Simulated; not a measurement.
Volume from LDA minus that from r²SCAN (% of the latter), each on its own relaxed cell (plane waves, PAW; no spin–orbit coupling, no Hubbard U), over 13 phases of the class «rare-earth compounds»: what sign and size do you expect?

Mean -6.6 %, median -6.6 %, mean absolute 6.6 %; eight in ten lie between -8.2 and -4.5 %, and 0 % are above zero.

Some cases that may be named, with their rank among the 13 from the lowest: La3In, Cu3Au type -9.9 % (rank 1); LaAg, CsCl type -8.4 % (rank 2); LuBi, rock salt -6.6 % (rank 7); LaAs, rock salt -6.5 % (rank 8); CeO2, fluorite -4.3 % (rank 12); LaB6, Pm-3m (La on 1a, B on 6f) -3.9 % (rank 13).

The phases are those computed here (of each formula those with measured values and the lowest at some level), not a balanced benchmark, and neither functional is the truth. Pairs that end in unlike spin orders or unlike minima (c/a over 6 % apart, 30 % for weakly bound crystals), magnets with 4f shells, solids of gases and phases set aside for tests are left out.

The 4f shell is treated as valence and is formally empty in CeO2 and full in LuBi. Standing as an ambient phase not checked: La3In, Cu3Au type; LaAg, CsCl type; LuBi, rock salt; LaAs, rock salt. Began spin-polarised and lost the moments: CeO2, fluorite with r²SCAN. All cells were relaxed under the symmetry of their starts (and spin orders); stability against distortions was not tested throughout. Named crystals with no word on spin ran without spin polarisation. No Hubbard U is applied. Spin–orbit coupling is left out wherever it is not named.

Potentials: the later of the program's two PAW sets.

The program is a plane-wave DFT code.
